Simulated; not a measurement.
**Energy ranking of MnI₄ structures**

Theory: DFT PBE, scalar-relativistic, plane waves, PAW. Settings: cutoff 420 eV, Γ-centred meshes spaced at most about 0.3 Å⁻¹, and about 0.25 Å⁻¹ or finer for metals (2π included), Gaussian smearing. Spin is collinear in cells that carry moments; the others ran without spin or lost their moments.

Energies over the elements count from the elements' standard structures at the same level, with no fitted energy shifts.

Temperature and zero-point effects are left out. The comparison covers the computed candidates alone. Weakly bound directions are ill-defined at this level, which has no dispersion term (Cmmm at 40.0 Å³/atom, Cmmm at 43.3 Å³/atom, Cmmm at 35.8 Å³/atom), and this can change margins and order among such cells. Spin–orbit coupling, which can matter for I, is left out. In Cmmm at 35.8 Å³/atom an odd number of electrons in the primitive cell allows no gap without spin; a larger cell or a magnetic state could open one. No Hubbard U is applied to the 3d shell of Mn. The reference form of I is held partly by dispersion forces, which this level lacks. Another magnetic order may lie lower.

Invented guesses were relaxed alike, and ends that match in structure, energy and magnetic state were merged. ΔE counts from the first row. Coordination counts I atoms around Mn (those within 1.25 times the shortest such distance or 1.15 times the sum of covalent radii, 1.27 where that leaves under three; a plus sign parts nearer from farther groups). The ends were matched against large subsets of the Crystallography Open Database and the Materials Project, so a missing match doesn't prove that a structure is unreported.

```json
{"#": "1", "reached from": "FeCl4 type (Cmmm)", "type and space group": "Cmmm (No. 65)", "atoms": "5", "Å³/atom": "40.0", "coordination": "Mn 6", "ΔE (meV/atom)": "0", "gap on mesh (eV)": "0.00", "moments": "parallel, 3.5 μB", "in databases": "no match"}
{"#": "2", "reached from": "OsCl4 type (Cmmm)", "type and space group": "Cmmm (No. 65)", "atoms": "5", "Å³/atom": "43.3", "coordination": "Mn 4+2", "ΔE (meV/atom)": "19", "gap on mesh (eV)": "0.00", "moments": "parallel, 4.0 μB", "in databases": "no match"}
{"#": "3", "reached from": "FeCl4 type (Cmmm)", "type and space group": "Cmmm (No. 65)", "atoms": "5", "Å³/atom": "35.8", "coordination": "Mn 6", "ΔE (meV/atom)": "245", "gap on mesh (eV)": "0.00", "moments": "none", "in databases": "no match"}
{"#": "4", "reached from": "Hg4Pt type (Im-3m)", "type and space group": "Im-3m (No. 229)", "atoms": "5", "Å³/atom": "37.6", "coordination": "Mn 8", "ΔE (meV/atom)": "381", "gap on mesh (eV)": "0.00", "moments": "parallel, 4.5 μB", "in databases": "no match"}
```

The lowest: Space group Cmmm (No. 65), orthorhombic, a = 9.016 Å, b = 11.822 Å, c = 3.751 Å. Around Mn lie 6 I at 2.72–2.73 Å; I on a site of symmetry 2mm is surrounded by 1 Mn at 2.73 Å; around I on a site of symmetry m2m lie 2 Mn at 2.72 Å. Its energy over the elements is −0.19 eV/atom. It lies below the elements, which doesn't yet make it stable against other compounds or structures. An observed structure of this formula, if there is one, may be missing.

```
CELL_PARAMETERS angstrom
4.50814 -5.91102 0.00000
4.50814 5.91102 0.00000
0.00000 0.00000 3.75116
ATOMIC_POSITIONS crystal
Mn 0.50000 0.50000 0.50000
I 0.80281 0.80281 0.50000
I 0.66692 0.33308 0.00000
I 0.33308 0.66692 0.00000
I 0.19719 0.19719 0.50000
```

The second: Space group Cmmm (No. 65), orthorhombic, a = 10.680 Å, b = 12.093 Å, c = 3.351 Å. Around Mn lie 4 I at 2.72 Å, 2 I at 3.00 Å and 2 Mn at 3.35 Å; I on a site of symmetry 2mm is surrounded by 1 Mn at 3.00 Å and 2 I at 3.35 Å; around I on a site of symmetry m2m lie 2 Mn at 2.72 Å. Counting I atoms around Mn, the first has Mn 6 and the second has Mn 4+2. Cells relaxed within their symmetry can be saddle points. Some candidate types were left out of the draw beforehand, so a known form may be missing.
